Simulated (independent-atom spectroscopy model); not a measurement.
# Angle-resolved photoemission from 4 nm WO₃ on Si

Calculated: angle-resolved photoelectron peak ratio of a uniform film on a substrate, with effective attenuation lengths from TPP-2M inelastic mean free paths (nominal band gaps) corrected for elastic scattering by the single-scattering albedo, Dirac-Hartree-Slater cross sections, magic-angle geometry in the dipole approximation. Angles are from the surface normal. Film WO₃ (6.67 g/cm³) on Si (2.33 g/cm³), photon energy 1486.7 eV, peaks W 4d5/2 (film) and Si 2s (substrate).

Attenuation lengths: 1.82 nm for the film peak in the film, 1.93 nm for the substrate peak in the film and 2.75 nm in the substrate.

The ratio is R = R∞·[1 − exp(−d/(L_f cos θ))]/exp(−d/(L_s cos θ)), with L_f and L_s the first two lengths and R∞ = 2.320 the ratio of the bulk signals, which holds the third.

```csv
emission angle (°),film/substrate ratio
0,16.3
10,16.9
20,18.9
30,23.2
40,32.5
45,41.2
50,56.0
55,83.4
```
